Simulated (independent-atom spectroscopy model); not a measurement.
SmMgIn: ion backscattering

Material: SmMgIn, density 6.109 g/cm³ (from a cell in the Crystallography Open Database). Simulated ion backscattering from a thin film (Rutherford cross sections with L'Ecuyer screening, mean atomic weights, no energy loss or resonances); ideal resolution, and atoms about as light as the ion give no peak.

Conditions: 1 MeV ⁴He ions, scattering angle 165°.

| energy (keV) | assignment | relative intensity | kinematic factor | cross section (b/sr) |
| --- | --- | --- | --- | --- |
| 520 | Mg | 3.6 | 0.5202 | 0.730 |
| 872 | In | 62.8 | 0.8719 | 12.6 |
| 901 | Sm | 100.0 | 0.9006 | 20.1 |

Question: How do the shares of the listed intensity compare with the atomic fractions?

Answer: Sm: 60.1 % of the intensity, 33.3 % of the atoms; In: 37.7 % of the intensity, 33.3 % of the atoms; Mg: 2.2 % of the intensity, 33.3 % of the atoms. The Rutherford cross section grows roughly as Z².
